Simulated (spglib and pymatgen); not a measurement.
CaSnF$_{6}$: a form to analyse

A powder of CaSnF6 is trigonal.

Simulated powder pattern, Cu Kα, λ = 1.54184 Å (kinematic, ideal powder, no thermal factors, no anomalous dispersion; the 18 strongest lines at most, above 1 %, up to 2θ = 90°):

| 2θ (°) | I/Imax (%) |
|---|---|
| 18.17 | 9.7 |
| 18.68 | 27 |
| 21.46 | 100 |
| 30.20 | 19 |
| 30.84 | 14 |
| 36.03 | 13 |
| 43.71 | 23 |
| 48.76 | 23 |
| 49.62 | 17 |
| 53.25 | 3.6 |
| 54.45 | 8.2 |
| 54.85 | 6.1 |
| 57.89 | 3.9 |
| 62.81 | 6.7 |
| 64.26 | 4.2 |
| 67.89 | 4.2 |
| 68.59 | 7.7 |
| 71.61 | 3.8 |

**Question.** Assign Miller indices and find the cell.

**Answer.** Centring R, a = b = 5.7982 Å, c = 14.6492 Å, α = β = 90.00°, γ = 120.00°. Lines: 18.17° (0003), 18.68° (1 0 -1 1), 21.46° (0 1 -1 2), 30.20° (1 0 -1 4), 30.84° (1 1 -2 0), 36.03° (2 -1 -1 3)+(1 1 -2 3), 43.71° (0 2 -2 4), 48.76° (2 -1 -1 6)+(1 1 -2 6), 49.62° (3 -2 -1 2)+(1 2 -3 2), 53.25° (0 1 -1 8), 54.45° (3 -1 -2 4)+(2 1 -3 4), 54.85° (3 0 -3 0), 57.89° (3 -2 -1 5)+(1 2 -3 5), 62.81° (2 0 -2 8), 64.26° (2 2 -4 0), 67.89° (0 3 -3 6)+(3 0 -3 6), 68.59° (4 -1 -3 2)+(3 1 -4 2), 71.61° (1 2 -3 8)+(3 -2 -1 8). The structure behind the pattern has space group R-3, hexagonal axes (No. 148); the lines alone need not fix it.

The structure is the DFT-relaxed one (GGA, GGA+U or r2SCAN) of Materials Project entry mp-4782. Analysis: spglib and pymatgen, 0.01 Å.
